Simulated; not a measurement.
SnGe:
```yaml
crystal:
  lattice:
    - [3.53233, 0.00000, 0.00000]
    - [0.00000, 3.53233, 0.00000]
    - [0.00000, 0.00000, 3.53233]
  atoms:
    - { symbol: Sn, position: [0.00000, 0.00000, 0.00000] }
    - { symbol: Ge, position: [0.50000, 0.50000, 0.50000] }
```

Relaxed with PBEsol. Special points in fractions of this cell's reciprocal vectors: Γ (0.000, 0.000, 0.000); X (0.000, 0.500, 0.000); M (0.500, 0.500, 0.000); R (0.500, 0.500, 0.500).

### Question
List the band energies nearest the Fermi level at these points for the unnamed program at the PBEsol level (PAW).

### Answer
In eV from the Fermi level; about four levels below and three above (degenerate sets whole), none deeper than 8.9 eV; … stands for higher levels left out; points with the same levels are listed once.

```json
[
 {"k": "Γ", "below": "-2.45 -0.55 -0.55 -0.55", "above": "4.12 4.12 …"},
 {"k": "X", "below": "–", "above": "2.02 2.23 2.23"},
 {"k": "M", "below": "-7.57 -6.35 -5.02 -5.02", "above": "3.17 5.10 6.11 6.11"},
 {"k": "R", "below": "-1.78 -1.78 -1.78 -1.62 -1.62 -1.62", "above": "…"}
]
```

Space group Pm-3m (CsCl type). A made-up cell: these elements were put on the sites of a structure type; neither database checked (COD, Materials Project) lists it. Its standing as an ambient phase is unchecked. The PBEsol relaxation kept the symmetry of its start. At this level the phase is mechanically unstable. Spin–orbit coupling is left out wherever it is not named.

Potentials: the earlier of the program's two PAW sets. The files were generated under PBE; for other functionals the program regenerates the frozen cores, and for LDA and PBEsol the local potential too.
